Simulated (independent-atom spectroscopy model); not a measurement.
Model calculation of the angle-resolved photoelectron peak ratio of a uniform film on a substrate, with effective attenuation lengths from TPP-2M inelastic mean free paths (nominal band gaps) corrected for elastic scattering by the single-scattering albedo, Dirac-Hartree-Slater cross sections, magic-angle geometry in the dipole approximation. Angles are from the surface normal. Film WSe₂ (8.96 g/cm³) on SrTiO₃ (5.12 g/cm³), photon energy 1486.7 eV, peaks W 4d5/2 (film) and O 1s (substrate).

Attenuation lengths: 1.73 nm for the film peak in the film, 1.40 nm for the substrate peak in the film and 1.58 nm in the substrate.

Problem. The model is R = R∞·[1 − exp(−d/(L_f cos θ))]/exp(−d/(L_s cos θ)), with L_f and L_s the lengths of the film and substrate peaks in the film, and R∞ = 1.132 the ratio of the two bulk signals. How thick is the film?

```
emission angle (°)  film/substrate ratio
                 0                 0.599
                10                 0.611
                20                 0.650
                30                 0.725
                40                 0.859
                45                 0.962
                50                  1.11
                55                  1.31
```

Solution. d = 0.68 nm. At normal emission 1 − exp(−d/L_f) = 0.325 and exp(−d/L_s) = 0.614, which gives R ≈ 0.599.
